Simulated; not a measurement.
NaNbCu2S4 in space group Ama2 (No. 40; Pearson symbol oS32) under volume change, LDA (plane waves, PAW), shape and atoms relaxed at each volume.

```tsv
V (Å³/atom)	E − E(relaxed) (meV/atom)	P (GPa)	gap on the k-mesh (eV)
19.246	12.3	2.57	1.37
19.881	[?]	[?]	[?]
20.515	1.1	0.58	1.50
21.150	0.0	0.00	1.56
21.784	0.9	-0.41	1.62
22.419	[?]	[?]	[?]
23.053	6.1	-0.82	1.68
```

Question: What belongs in the gaps?

Answer: 
- 19.881, E − E(relaxed) (meV/atom): 4.8
- 19.881, P (GPa): 1.36
- 19.881, gap on the k-mesh (eV): 1.43
- 22.419, E − E(relaxed) (meV/atom): 3.1
- 22.419, P (GPa): -0.69
- 22.419, gap on the k-mesh (eV): 1.66

Question: What does a third-order Birch–Murnaghan fit give for V₀, B₀ and B′?

Answer: V₀ = 21.12 Å³/atom, B₀ = 16.6 GPa, B′ = 11.7.

Question: Roughly how does the gap respond to pressure, taking its average slope over all seven volumes and B₀ from the fit?

Answer: A straight line through all seven volumes gives dE_g/d ln V ≈ 1.8 eV (the slope is somewhat steeper close to equilibrium), so dE_g/dP = −(dE_g/d ln V)/B₀ ≈ -110 meV/GPa (for the gap sampled on this mesh).

The workflow started from a Materials Project entry (that database holds measured and hypothetical structures alike); the Crystallography Open Database files this formula in space group No. 40, but the cells were not matched. Whether it is the stable phase at ambient conditions was not checked. Symmetry was held in the LDA relaxation; its stability against distortions is not shown here. The run is not spin-polarised. Scalar-relativistic: spin–orbit coupling is off unless named, which matters more the heavier the elements.

Potentials: the later of the program's two PAW sets.
